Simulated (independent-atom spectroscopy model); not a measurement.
# Ion backscattering of Ba₂Ni₅Ge₄

Material: Ba₂Ni₅Ge₄, density 6.746 g/cm³ (from a DFT-relaxed cell). Calculated for a thin film: kinematic factor at the mean atomic weight, Rutherford cross section in the laboratory frame with L'Ecuyer screening, area = atoms × cross section. Energy loss, isotope splitting and nuclear resonances are left out, resolution is ideal, and atoms about as light as the ion give no peak.

Conditions: 2 MeV ⁴He ions, scattering angle 160°.

```
energy (keV)  assignment  relative intensity  kinematic factor  cross section (b/sr)
        1534          Ni                62.5            0.7672                  1.07
        1615          Ge                65.4            0.8073                  1.40
        1786          Ba               100.0            0.8931                  4.27
```

Q: How do the shares of the listed intensity compare with the atomic fractions?

A: Ba: 43.9 % of the intensity, 18.2 % of the atoms; Ge: 28.7 % of the intensity, 36.4 % of the atoms; Ni: 27.4 % of the intensity, 45.5 % of the atoms. The Rutherford cross section grows roughly as Z².
